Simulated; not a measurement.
A starting guess for CsCl:

```
CELL_PARAMETERS angstrom
      4.07925     0.00000     0.00000
      0.00000     4.07925     0.00000
      0.00000     0.00000     4.07925
ATOMIC_POSITIONS crystal
  Cs 0.00000 0.00000 0.00000
  Cl 0.50000 0.50000 0.50000
```

### Question
What pressure does PBE in a plane-wave PAW code find here?

### Answer
1.7 GPa.

### Question
Cell and atoms are relaxed under the start's symmetry. What changes?

### Answer
The volume grows by 9.5 % and the energy changes by -15 meV/atom; space group Pm-3m. Structure at the end of this first relaxation, on a coarse k-mesh:
```
CELL_PARAMETERS angstrom
      4.20476     0.00000     0.00000
      0.00000     4.20476     0.00000
      0.00000     0.00000     4.20476
ATOMIC_POSITIONS crystal
  Cs 0.00000 0.00000 0.00000
  Cl 0.50000 0.50000 0.50000
```

The cell was relaxed with PBE under the symmetry of its start. Spin–orbit coupling is left out wherever it is not named.

Potentials: the later of the program's two PAW sets.
